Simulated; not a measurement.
Starting cell, HgS (cinnabar type, space group P3_221):

```
CELL_PARAMETERS angstrom
      4.46674     0.00000     0.00000
     -2.23337     3.86831     0.00000
      0.00000     0.00000     9.75908
ATOMIC_POSITIONS crystal
  Hg 0.76948 0.00000 0.66667
  Hg 0.00000 0.76948 0.33333
  Hg 0.23052 0.23052 0.00000
  S  0.44666 0.00000 0.16667
  S  0.00000 0.44666 0.83333
  S  0.55334 0.55334 0.50000
```

In each cell atom 4 (S, nearest neighbour Hg at 2.373 Å; its periodic images, 4.5 Å or more away, move with it) moves by s·(-0.624, -0.376, 0.685) (towards the nearest neighbour), the rest being held.

Method: PBE (plane waves to 420 eV, PAW, scalar-relativistic). k mesh 7×7×3 (Γ-centred), Fermi-Dirac smearing 0.05 eV. Energies are smeared free energies. Compression counts positive. F∥ is the force on the atom along that direction. F⊥ is the part of the force across the line. HgS was relaxed with its symmetry unable to fall. Spin-orbit coupling is left out, though Hg is heavy. The PAW data are the program's earlier set. The relaxed volume of HgS is well above the measured one; the method has no dispersion term. ΔE is measured from the undisplaced structure.

| s (Å) | ΔE (meV/cell) | F∥ (eV/Å) | |F⊥| (eV/Å) | P (GPa) |
|---|---|---|---|---|
| -0.240 | 220 | 1.562 | 0.345 | -0.71 |
| -0.192 | 150 | 1.370 | 0.280 | -0.65 |
| -0.144 | 90 | 1.128 | 0.212 | -0.55 |
| -0.096 | 42 | 0.827 | 0.142 | -0.41 |
| -0.048 | 11 | 0.455 | 0.071 | -0.23 |
| 0.000 | 0 | 0.000 | 0.000 | 0.00 |
| 0.048 | 13 | -0.554 | 0.071 | 0.30 |
| 0.096 | 55 | -1.226 | 0.139 | 0.67 |
| 0.144 | 133 | -2.039 | 0.205 | 1.12 |
| 0.192 | 253 | -3.020 | 0.268 | 1.68 |
| 0.240 | 426 | -4.201 | 0.326 | 2.35 |

Derived quantities:

The energy at s = 0.240 Å comes out as 426 meV/cell, the force along the line at s = -0.240 Å is 1.56 eV/Å and the force constant k = d²E/ds² at s = 0 (finite differences) is 10.5 eV/Å². Symmetry of the curve: not even: the positive side lies higher at ±0.240 Å. Shape of the curve: a single well with its minimum at or next to zero displacement. Harmonic estimate at the end of the scan: ½ks² = 301 meV/cell against the computed 426 meV/cell, so the well is stiffer than harmonic there.

(For displaced atoms, the force is minus the slope of the energy, and its curvature is a force constant, which sets phonon frequencies.)
